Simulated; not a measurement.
## BaFeO₃, single run

Run with:

```bash
dft run input.yaml --threads 1 --pin off --max-ram 2560MiB --backend cpu --events-out ev --progress --plain --runs-dir out
```

The input file (plane waves):

```yaml
crystal:
  lattice:
    - [4.078056, -0.019238, -0.001268]
    - [-0.019238, 4.076614, 0.014]
    - [-0.001268, 0.014, 4.058142]
  atoms:
    - { symbol: Fe, position: [0.47667, 0.553153, 0.46284], spin: 3.7 }
    - { symbol: O, position: [0.527361, 0.45488, 0.980922] }
    - { symbol: O, position: [0.963553, 0.456888, 0.508328] }
    - { symbol: O, position: [0.526274, 0.031765, 0.467284] }
    - { symbol: Ba, position: [0.024262, 0.009075, 0.023693] }
kpoints:
  mp_grid: { grid: [5, 5, 5], shift: [0.5, 0.0, 0.5] }
magnetization:
  spin_polarized: true
scf:
  occupations: { method: tetrahedron }
hamiltonian:
  pseudopotentials: { kind: paw }
  xc: pbe
  hubbard:
    projectors: all-electron-ortho-atomic
    sites: [{ species: Fe, l: d, u_eff: 5.82 }]
basis:
  ecutwfc: 420
output:
  forces: true
  stress: true
  eigenvalues: true
  write_density: true
  write_potential: true
  elf: true
  volumetric_format: npy
```

Origin of the cell: a strained cell with displaced atoms, so it need not be a known compound.

Output (shortened):

```
SCF iter   1: F=—  HF=-12130.844555 eV  Δρ=5.22e-2  dr2=4.02e0  dr2_m=6.25e-1  M=4.000 μB ∫|m|=4.294 μB
SCF iter   2: F=—  HF=-12130.409105 eV  Δρ=2.83e-2  dr2=2.35e0  dr2_m=6.92e-2  M=4.000 μB ∫|m|=4.540 μB  defer=382
SCF iter   3: F=—  HF=-12130.412334 eV  Δρ=1.77e-2  dr2=1.52e0  dr2_m=3.02e-3  M=4.000 μB ∫|m|=4.578 μB  defer=382
SCF iter   4: F=—  HF=-12130.167202 eV  Δρ=1.37e-2  dr2=2.60e-1  dr2_m=1.15e-2  M=4.000 μB ∫|m|=4.441 μB  defer=380
SCF iter   5: F=—  HF=-12130.216604 eV  Δρ=9.27e-3  dr2=2.05e-1  dr2_m=1.31e-3  M=4.000 μB ∫|m|=4.543 μB  defer=380
SCF iter   6: F=—  HF=-12130.225188 eV  Δρ=3.88e-3  dr2=1.11e-2  dr2_m=2.15e-3  M=4.000 μB ∫|m|=4.485 μB  defer=378
SCF iter   7: F=—  HF=-12130.257593 eV  Δρ=6.18e-3  dr2=3.58e-2  dr2_m=4.80e-3  M=4.000 μB ∫|m|=4.441 μB  defer=378
SCF iter   8: F=—  HF=-12130.265805 eV  Δρ=1.33e-3  dr2=4.70e-4  dr2_m=6.06e-4  M=4.000 μB ∫|m|=4.467 μB  defer=380
SCF iter   9: F=—  HF=-12130.274209 eV  Δρ=6.37e-4  dr2=2.46e-4  dr2_m=5.61e-5  M=4.000 μB ∫|m|=4.461 μB  defer=379
SCF iter  10: F=—  HF=-12130.278139 eV  Δρ=7.50e-4  dr2=5.14e-4  dr2_m=7.50e-5  M=4.000 μB ∫|m|=4.466 μB  defer=379
SCF iter  11: F=—  HF=-12130.279730 eV  Δρ=2.28e-4  dr2=8.40e-5  dr2_m=7.79e-6  M=4.000 μB ∫|m|=4.465 μB  defer=379
SCF iter  12: F=—  HF=-12130.280870 eV  Δρ=3.93e-4  dr2=1.81e-4  dr2_m=1.20e-5  M=4.000 μB ∫|m|=4.461 μB  defer=379
SCF iter  13: F=—  HF=-12130.281490 eV  Δρ=1.97e-4  dr2=1.90e-5  dr2_m=8.36e-6  M=4.000 μB ∫|m|=4.462 μB  defer=379
SCF iter  14: F=—  HF=-12130.282436 eV  Δρ=5.40e-4  dr2=3.60e-4  dr2_m=2.06e-5  M=4.000 μB ∫|m|=4.458 μB  defer=379
SCF iter  15: F=—  HF=-12130.282451 eV  Δρ=1.89e-4  dr2=8.28e-6  dr2_m=8.08e-6  M=4.000 μB ∫|m|=4.460 μB  defer=379
SCF iter  16: F=—  HF=-12130.282502 eV  Δρ=7.44e-5  dr2=2.59e-6  dr2_m=1.05e-6  M=4.000 μB ∫|m|=4.458 μB  defer=379
SCF iter  17: F=—  HF=-12130.282507 eV  Δρ=4.10e-5  dr2=1.48e-6  dr2_m=3.06e-7  M=4.000 μB ∫|m|=4.458 μB  defer=379
SCF iter  18: F=—  HF=-12130.282508 eV  Δρ=2.01e-5  dr2=5.79e-7  dr2_m=2.78e-8  M=4.000 μB ∫|m|=4.458 μB  defer=379
SCF iter  19: F=—  HF=-12130.282506 eV  Δρ=1.21e-5  dr2=2.22e-7  dr2_m=6.96e-9  M=4.000 μB ∫|m|=4.458 μB  defer=379
SCF iter  20: F=-12130.282507 eV  HF=-12130.282507 eV  Δρ=2.53e-6  dr2=4.29e-9  dr2_m=1.24e-9  M=4.000 μB ∫|m|=4.458 μB
SCF 1 converged in 20 iterations: F = -12130.282507 eV  dr2 = 4.29e-9
this state was not tested for a lower state beside it, because cold or Methfessel-Paxton smearing, or corrected tetrahedra, fill the levels in a way that the test cannot read (fill_not_monotonic; see scf.lower_state_search)
SCF converged after 20 iterations
Magnetization: 4.0000 μB (24.0000 up, 20.0000 down)
Absolute magnetization: 4.4693 μB (∫|ρ↑−ρ↓|, with the PAW one-centre terms)
Spin contamination: 0.4414 ħ² per cell (⟨S²⟩ above its minimum at these occupations)
Per-site moments (μB) at R_I (Å): [(3.740148, 0.808464), (-0.052311, 0.829205), (-0.068711, 0.839695), (-0.027726, 0.808464), (0.002735, 1.116093)]
Free energy (F): -12130.282507 eV
Harris-Foulkes:  -12130.282507 eV  (|F-HF|=2.38e-10)
Internal energy: -12130.282283 eV  (E = F + TS)
E sigma→0 (E₀):  -12130.282507 eV
Entropy (-TS):   -0.000224 eV (-0.045 meV/atom)
Fermi energy:    9.504531 eV
--- Per-component energies (eV) ---
  E_band       = -372.326186
  E_kinetic    = 1024.783974
  E_local      = -4240.916537  (includes V_loc(G=0)·N_el)
  E_nonlocal   = 423.014918
  E_hartree    = 1717.128714
  E_xc         = -504.939988
  E_vxc        = -566.603919  (∫ρ·V_xc dr)
  E_hubbard    = 2.334479  (on-site DFT+U / exact-exchange correction)
  E_vhub       = -12.230222  (the Hubbard potential's part of the band-sum identity)
  E_paw        = -7062.736848  (= ΣΔE_a)
  E_vpaw       = -434.641773  (= ΣTr[D̂ρ^β])
  E_aug_tail   = 0.007915  (compensation charges beyond the density's cutoff)
  E_ewald      = -3488.958911
  E_smearing   = -0.000224  (= −TS)
  Σ components = -12130.282507   (vs F -12130.282507, Δ=0.00e0)
--- Forces (eV/Å), atoms counted from 1 ---
  atom   1  Fe     0.898825    -1.277683     0.808011
  atom   2  O     -0.884650     1.380735     0.283943
  atom   3  O      1.507595     1.292846    -0.363670
  atom   4  O     -0.835192    -1.630596     0.265133
  atom   5  Ba    -0.686601     0.234715    -0.993428
  max |Σ_I F_I| component: 2.37e-5 eV/Å
--- Stress (GPa, compression-positive) ---
       -1.922855      -0.355332       1.208020
       -0.355330      -2.668371      -1.211644
        1.208018      -1.211644      -0.473226
  P = ⅓ Tr σ = -1.6882 GPa (-16.882 kbar)
Occupation matrices written to <dir>
```

Caveats: forces and stress under tetrahedra may miss the slope of the energy; one start, so the magnetic state may not be the lowest; the k mesh is coarse if the cell is a metal.

It ran for 47 s on 1 thread of Intel(R) Xeon(R) 6975P-C (Granite Rapids), with other jobs on the host, peak memory 0.55 GiB, from the program's own first density.
